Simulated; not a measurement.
Clean, relaxed (111) surface of Au, space group Fm-3m (No. 225) (top face towards +c; atoms held fixed, by place in the list: 1, 2):

```yaml
crystal:
  lattice:
    - [2.91621, 0.00000, 0.00000]
    - [-1.45810, 2.52551, 0.00000]
    - [0.00000, 0.00000, 24.14322]
  atoms:
    - { symbol: Au, position: [0.66667, 0.33333, 0.35207] }
    - { symbol: Au, position: [0.33333, 0.66667, 0.45069] }
    - { symbol: Au, position: [0.00000, 0.00000, 0.54773] }
    - { symbol: Au, position: [0.66667, 0.33333, 0.64657] }
```

Theory: DFT r2SCAN, scalar-relativistic, plane waves, PAW. Cutoff 500 eV; k points 12×12×1 on the computed 4-atom cell (Γ-centred); Gaussian smearing, width 0.10 eV; no spin polarisation. A dipole correction removes the field between periodic images along c.

N (atom) is put at the hollow (Au-Au-Au) at (0.00, 0.00) site, one adsorbate per 7.4 Å², and relaxed. E_ads counts from the clean slab and the free adsorbate (spin-polarised where it has unpaired electrons); negative means bound. Heights count from the highest slab atom after relaxation. Bonded neighbours lie within 1.25 times the sum of covalent radii (1.35 for H) and, on that scale, within 12 % of the closest. With the adsorbate the cell is lengthened along c to keep the vacuum.

**Question.** How strongly does it bind, and where does its anchoring atom end?

**Answer.** -0.77 eV; at (0.00, 0.00), 3 bonded neighbours (Au).

**Question.** How high does its anchoring atom sit over the highest slab atom, and what is the shortest contact with the surface?

**Answer.** 1.17 Å; N–Au 2.05 Å.

**Question.** The clean face has a work function of 5.12 eV. How does the adsorbate change it?

**Answer.** By +1.40 eV.

Each end is the local minimum or symmetric point that its start leads to. The slab is only 7.1 Å thick, so the energies aren't converged with thickness.

For at least one of the starts the bottom face's work function also shifts by over 0.1 eV: the slab is too thin to screen the adsorbate, so the work functions aren't converged with thickness.

Spin polarisation was left out, and a magnetic state may lie lower.

Wall-clock times, where recorded: r2SCAN cell relaxation, 28 s on one thread; r2SCAN relaxation (4 runs, 4 to 5 atoms), 28 s to 4.9 min each on 2 threads; r2SCAN single point, 11 min on 4 threads. They ran on various Arm Neoverse and Intel Xeon processors (where recorded). Each time covers all that its run computed. Some hosts were shared with other jobs. The program was a development build.
